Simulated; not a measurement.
TiTe$_{2}$ (rutile), relaxed and computed with several functionals (plane waves, PAW).

```tsv
functional	a (Å)	c (Å)	V (Å³/atom)	ΔH_f (eV/atom)	B₀ by P(V) fit (GPa)
PBEsol	6.687	3.645	27.16	-0.59	58.1
PBE	6.761	3.766	28.70	-0.58	50.0
r²SCAN	[?]	[?]	[?]	[?]	[?]
```

Q: Fill in the missing entries.

A: 
- r²SCAN, a (Å): 6.723
- r²SCAN, c (Å): 3.804
- r²SCAN, V (Å³/atom): 28.66
- r²SCAN, ΔH_f (eV/atom): -0.69
- r²SCAN, B₀ by P(V) fit (GPa): 54.3

Constructed cells (a structure type filled with these elements, in neither database checked): TiTe2, P4_2/mnm (Ti on 2a, Te on 4f); TiTe2, rutile. All cells were relaxed under the symmetry of their starts (and spin orders); stability against distortions was not tested throughout. Rows with no word on spin ran without spin polarisation. Scalar-relativistic: spin–orbit coupling is off unless named, which matters more the heavier the elements.

Potentials: the later of the program's two PAW sets.

The program is a plane-wave DFT code.

Formation energies count from the lowest solids of the elements computed at the same level, not from gases.
